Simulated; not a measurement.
## LiTaO3 (LiNbO3 type, space group R3c), frozen-phonon scan

Starting cell, LiTaO3 (LiNbO3 type, space group R3c):

```xyz
10
Lattice="2.5959 1.4987 4.6407 -2.5959 1.4987 4.6407 0.0000 -2.9975 4.6407" Properties=species:S:1:pos:R:3 pbc="T T T"
Li     0.0000     0.0000     9.8243
Li     0.0000     0.0000     2.8633
Ta     0.0000     0.0000    13.7518
Ta     0.0000     0.0000     6.7908
O     -0.6322     1.4571     8.1503
O      1.5780    -0.1810     8.1503
O     -0.9457    -1.2761     8.1503
O      1.0179     1.3178     5.8299
O      0.6322    -1.5404     5.8299
O     -1.6502     0.2227     5.8299
```

A phonon eigenvector at Γ is frozen into this cell: atom i moves by Q times the vector below, so Q is the largest atomic displacement, in Å. The cell is held.

| atom | x | y | z |
|---|---|---|---|
| Li1 | 0.000 | 0.000 | -1.000 |
| Li2 | 0.000 | 0.000 | -1.000 |
| Ta3 | 0.000 | 0.000 | -0.216 |
| Ta4 | 0.000 | 0.000 | -0.216 |
| O5 | -0.048 | -0.264 | 0.960 |
| O6 | -0.204 | 0.174 | 0.960 |
| O7 | 0.253 | 0.090 | 0.960 |
| O8 | 0.204 | 0.174 | 0.960 |
| O9 | 0.048 | -0.264 | 0.960 |
| O10 | -0.253 | 0.090 | 0.960 |

These are PBE (plane waves to 420 eV, PAW, scalar-relativistic) values and carry that method's errors. k mesh 8×8×8 (Γ-centred), Fermi-Dirac smearing 0.05 eV. Energies are smeared free energies. Stress and pressure are positive under compression. LiTaO3 is run without spin polarisation. LiTaO3 was relaxed with its symmetry unable to fall. Spin-orbit coupling is left out, though Ta is heavy. The zero of ΔE is the undisplaced structure.

```tsv
Q (Å)	ΔE (meV/cell)	P (GPa)	−dE/dQ from forces (eV/Å)
-0.100	66.1	0.14	1.063
-0.083	48.9	0.08	0.990
-0.067	33.3	0.02	0.878
-0.050	19.9	-0.01	0.726
-0.033	9.4	-0.03	0.529
-0.017	2.5	-0.03	0.289
0.000	0.0	-0.01	0.002
0.017	2.7	0.04	-0.330
0.033	11.2	0.11	-0.707
0.050	26.5	0.20	-1.129
0.067	49.1	0.32	-1.596
0.083	79.9	0.46	-2.105
0.100	119.5	0.63	-2.658
```

Read from the data:

```
Quantity                                                                                                             Result
-----------------------------------------------------------  --------------------------------------------------------------
Energy at Q = 0.100 Å                                                                                        119.5 meV/cell
Space group of the distorted cell                                     R3c (No. 161), as undistorted: a fully symmetric mode
Symmetry of the curve                                                   not even: the positive side lies higher at ±0.100 Å
Shape of the curve                                           a single well with its minimum at or next to zero displacement
Harmonic wavenumber from the curvature (finite differences)                                                        200 cm⁻¹
Wavenumber by perturbation theory (DFPT, on another k mesh)                                                        200 cm⁻¹
```

(For displaced atoms, the force is minus the slope of the energy, and its curvature is a force constant, which sets phonon frequencies.)
